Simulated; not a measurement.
WS2 (P6_3/mmc), relaxed and computed with several functionals (plane waves, PAW).

| functional | a (Å) | c (Å) | V (Å³/atom) | gap (eV) | ΔH_f (eV/atom) | electron conductivity mass (mₑ) |
|---|---|---|---|---|---|---|
| r²SCAN+D4 | 3.172 | 12.552 | 18.23 | 1.18 | -0.92 | 0.54 |
| LDA | 3.127 | 12.158 | 17.16 | 0.83 | -0.95 | 0.47 |
| PBE+D3(BJ) | 3.154 | 12.135 | 17.42 | 0.88 | -0.88 | 0.50 |

Weakly bound layers, chains or molecules computed without a dispersion correction, so cells and soft constants are ill determined: WS2, P6_3/mmc (W on 2c, S on 4f) with LDA. All cells were relaxed under the symmetry of their starts (and spin orders); stability against distortions was not tested throughout. Rows with no word on spin ran without spin polarisation. Scalar-relativistic: spin–orbit coupling is off unless named, which matters more the heavier the elements.

Potentials: the earlier of the program's two PAW sets. The files were generated under PBE; for other functionals the program regenerates the frozen cores, and for LDA and PBEsol the local potential too.

The program is a plane-wave DFT code.

Formation energies count from the lowest solids of the elements computed at the same level, not from gases.
